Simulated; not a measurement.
BRu:
```
BRu
1.0
    2.67137     0.00000     0.00000
    0.00000     2.67137     0.00000
    0.00000     0.00000     2.67137
Ru B
1 1
Direct
  0.00000   0.00000   0.00000
  0.50000   0.50000   0.50000
```

Relaxed with PBEsol. Special points in fractions of this cell's reciprocal vectors: Γ (0.000, 0.000, 0.000); X (0.000, 0.500, 0.000); M (0.500, 0.500, 0.000); R (0.500, 0.500, 0.500).

### Question
List the band energies nearest the Fermi level at these points for the unnamed program at the PBEsol level (PAW).

### Answer
In eV from the Fermi level; about four levels below and three above (degenerate sets whole), none deeper than 8.9 eV; points with the same levels are listed once.

```json
[
 {"k": "Γ", "below": "-5.24 -5.24", "above": "0.41 0.41 0.41"},
 {"k": "X", "below": "-7.71 -4.37 -3.09 -3.09", "above": "0.71 2.78 8.56 8.56"},
 {"k": "M", "below": "-3.13 -3.13 -1.48 -1.48", "above": "2.22 5.03 5.50"},
 {"k": "R", "below": "-7.44 -7.44 -7.44 -1.62", "above": "2.37 2.37 7.68 7.68 7.68"}
]
```

Space group Pm-3m (CsCl type). A made-up cell: these elements were put on the sites of a structure type; neither database checked (COD, Materials Project) lists it. Whether it is the stable phase at ambient conditions was not checked. Symmetry was held in the PBEsol relaxation; of distortions, only those at the zone centre were tested. No spin polarisation was allowed. Scalar-relativistic: spin–orbit coupling is off unless named, which matters more the heavier the elements.

Potentials: the earlier of the program's two PAW sets. The files were generated under PBE; for other functionals the program regenerates the frozen cores, and for LDA and PBEsol the local potential too.
